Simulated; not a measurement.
The relaxed structure here is a generated cell of Hf: the first start was made by placing the elements on the sites of a structure type, and the end was not matched to a known phase here, so it may be hypothetical. Known forms of Hf include space group No. 194.

One stationary structure of Hf. Space group Pm-3n (No. 223). These are PBE (plane waves to 420 eV, PAW, scalar-relativistic) values and carry that method's errors.

```xyz
8
Lattice="5.6475 0.0000 0.0000 0.0000 5.6475 0.0000 0.0000 0.0000 5.6475" Properties=species:S:1:pos:R:3 pbc="T T T"
Hf     1.4119     0.0000     2.8237
Hf     4.2356     0.0000     2.8237
Hf     0.0000     2.8237     1.4119
Hf     0.0000     2.8237     4.2356
Hf     2.8237     1.4119     0.0000
Hf     2.8237     4.2356     0.0000
Hf     0.0000     0.0000     0.0000
Hf     2.8237     2.8237     2.8237
```

For Hf, the volume per atom comes out as 22.51 Å³. The density is 13.16 g/cm³. The band gap is zero (metallic). The density of states at the Fermi level is about 2.6 states/eV/atom (0.05 eV Fermi–Dirac broadening, 8×8×8 k-mesh) and the shortest distances is Hf–Hf 2.82 Å. The k-mesh comes out as 8×8×8.

Band energies at high-symmetry points (eV from the Fermi level; labels of this space group; no spin-orbit coupling), from −5 eV up to 4.6 eV:

```json
[
 {"point": "Γ", "energies": "-3.20 -3.20 -2.73 -1.55 -1.55 -1.55 -0.95 -0.95 -0.95 -0.77 -0.77 -0.77 -0.72 -0.42 -0.42 -0.42 -0.05 0.09 0.09 1.23 1.23 1.73 1.73 1.73 3.59 3.59 3.82 3.82 3.82 3.93 3.93 3.93"},
 {"point": "X", "energies": "-2.91 -2.91 -2.05 -2.05 -1.23 -1.23 -0.93 -0.93 -0.66 -0.66 -0.22 -0.22 -0.03 -0.03 0.07 0.07 0.31 0.31 1.34 1.34 1.41 1.41 2.81 2.81 2.99 2.99 3.34 3.34 4.21 4.21"},
 {"point": "M", "energies": "-3.96 -3.89 -3.89 -3.80 -2.59 -2.27 -2.27 -1.26 -0.65 -0.65 -0.38 -0.18 -0.08 -0.08 -0.06 0.04 0.06 0.08 0.08 0.83 1.19 1.55 1.55 2.07 2.53 2.53 2.57 2.86 2.97 4.21 4.23 4.23 4.38"},
 {"point": "R", "energies": "-2.93 -2.93 -2.93 -2.93 -2.93 -2.93 -2.82 -2.82 -0.58 -0.58 -0.58 -0.58 0.08 0.08 0.08 0.08 0.08 0.08 0.67 0.67 0.67 0.67 0.67 0.67 3.58 3.58 3.58 3.58 3.58 3.58"}
]
```

No spin polarisation in the result. A magnetic state may lie lower.

The run could not lose the symmetry of its start, so the end can be a saddle point.

All atoms sit on sites fixed by symmetry, so only the cell could relax.
